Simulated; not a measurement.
An input:

Input:
```yaml
crystal:
  lattice:
    - [0.0, 2.777875931, 2.777875931]
    - [2.777875931, 0.0, 2.777875931]
    - [2.777875931, 2.777875931, 0.0]
  atoms:
    - { symbol: Os, position: [0.0, 0.0, 0.0] }
    - { symbol: Os, position: [0.25, 0.25, 0.25] }
kpoints:
  mp_grid: { grid: [13, 13, 13] }
  band_path:
    path:
      - [[0.0, 0.0, 0.0], [0.5, 0.0, 0.5], [0.625, 0.25, 0.625]]  # Γ-X-U
      - [[0.375, 0.375, 0.75], [0.0, 0.0, 0.0], [0.5, 0.5, 0.5], [0.5, 0.25, 0.75], [0.5, 0.0, 0.5]]  # K-Γ-L-W-X
    npoints: 18
basis: { xc_grid: 2 }
hamiltonian:
  xc: pbe
  pseudopotentials: { paw: { folder: ./paw }, kind: paw }
scf:
  n_extra_bands: 8
  convergence: { dr2_threshold: 0.0000000001 }
  occupations: { method: gaussian, width: 0.1 }
checkpoint: { write: metal.run }
output:
  forces: true
  stress: true
  eigenvalues: true
  cutoff_correction: 700 eV
  dos:
    e_range: [-15.0, 12.0]
    de: 0.05
    nscf_kmesh: { grid: [19, 19, 19] }
    projected: { site_lists: { cell: [Os] } }
```

Problem. How many symmetry operations and irreducible k-points will the run report?

Solution. 48 operations, 84 of 2197 k-points.

Problem. With a cutoff of 420 eV, how many plane waves at Γ?

Solution. 869.

It took very roughly 12 core-seconds on shared server cores.

Space group Fd-3m (diamond). The start of the workflow was typed in or built on a structure type; neither database checked (COD, Materials Project) lists it. It is not the phase usual at ambient conditions (space group No. 194). The PBE relaxation kept the symmetry of its start; whether a distortion lowers the energy is not shown. No spin polarisation was allowed. Scalar-relativistic: spin–orbit coupling is off unless named, which matters more the heavier the elements.

Potentials: the earlier of the program's two PAW sets.

The program is a plane-wave DFT code.
